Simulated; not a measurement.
Is this Te3Mo2S stable against decomposition?

The calculation used an electronic-structure code, DFT PBE, scalar-relativistic, plane waves, PAW. Settings: cutoff 420 eV, Γ-centred meshes spaced at most about 0.3 Å⁻¹, and about 0.25 Å⁻¹ or finer for metals (2π included), Gaussian smearing. No spin polarisation.

Energies over the elements count from the elements' standard structures at the same level, with no fitted energy shifts.

Temperature and zero-point effects are left out. No dispersion correction is applied, so the spacing and binding between layers, chains or molecules are poorly described (MoS2 P6_3/mmc, Te2Mo P6_3/mmc). Spin–orbit coupling, which can matter for Te, is left out. The reference forms of S and Te are held partly by dispersion forces, which this level lacks.

The competitors are the elements and 9 reference phases of this chemical system (from databases or known types, among them Mo2S3, Mo3S4, MoS, MoS2, Te2Mo, Te3Mo2S, Te4Mo3, TeMo2S3), relaxed at the same level; some compounds that the Crystallography Open Database lists (Mo15S19) aren't among them, so the margin is a lower bound.

The candidate was reached from: random cell.

```cif
data_structure
_symmetry_space_group_name_H-M 'P-6m2'
_symmetry_Int_Tables_number 187
_cell_length_a 4.0039
_cell_length_b 4.0039
_cell_length_c 11.3962
_cell_angle_alpha 90.000
_cell_angle_beta 90.000
_cell_angle_gamma 120.000
_cell_volume 158.22
loop_
_atom_site_label
_atom_site_type_symbol
_atom_site_symmetry_multiplicity
_atom_site_Wyckoff_symbol
_atom_site_fract_x
_atom_site_fract_y
_atom_site_fract_z
_atom_site_occupancy
Te1 Te 1 c 0.33333 0.66667 0.00000 1
Te2 Te 2 h 0.33333 0.66667 0.74005 1
Mo1 Mo 2 i 0.66667 0.33333 0.39775 1
S1 S 1 b 0.00000 0.00000 0.50000 1
```

**Question.** Is it stable, and against what?

**Answer.** Not stable. Its formation energy is 0.103 eV/atom. The lowest competing mixture at this composition is this:

| phase | space group | source | share of atoms | ΔE_f (eV/atom) |
| --- | --- | --- | --- | --- |
| MoS2 | P6_3/mmc (No. 194) | Materials Project | 0.2500 | -0.893 |
| Te2Mo | P6_3/mmc (No. 194) | Materials Project | 0.7500 | -0.267 |

The mixture lies at -0.423 eV/atom, and the candidate lies at least 0.53 eV/atom above it. The candidate matches no cell in the subsets of the Crystallography Open Database and the Materials Project at hand. A phase this far over the hull is unlikely to be made. It holds Te–Te units of three or more atoms (shortest 2.96 Å).
